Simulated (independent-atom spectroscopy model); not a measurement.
## Ion backscattering of Rb₂AgAuCl₆

Material: Rb₂AgAuCl₆, density 4.144 g/cm³ (from a DFT-relaxed cell). Simulated ion backscattering from a thin film (Rutherford cross sections with L'Ecuyer screening, mean atomic weights, no energy loss or resonances); ideal resolution, and atoms about as light as the ion give no peak.

Input settings:

```yaml
task: "rbs"
elements: ["Rb", "Ag", "Au", "Cl"]
counts: [2, 1, 1, 6]
density: 4.144   # g/cm^3
ion: "He"
ion_energy: 1.5   # MeV
scattering_angle: 120   # deg
```

Conditions: 1.5 MeV ⁴He ions, scattering angle 120°.

```csv
energy (keV),assignment,relative intensity,kinematic factor,cross section (b/sr)
1067,Cl,27.9,0.7115,1.16
1303,Rb,44.4,0.8688,5.55
1342,Ag,35.8,0.8946,8.93
1411,Au,100.0,0.9408,25.0
```

Task: How do the shares of the listed intensity compare with the atomic fractions?

Result: Au: 48.0 % of the intensity, 10.0 % of the atoms; Rb: 21.3 % of the intensity, 20.0 % of the atoms; Ag: 17.2 % of the intensity, 10.0 % of the atoms; Cl: 13.4 % of the intensity, 60.0 % of the atoms. The Rutherford cross section grows roughly as Z².
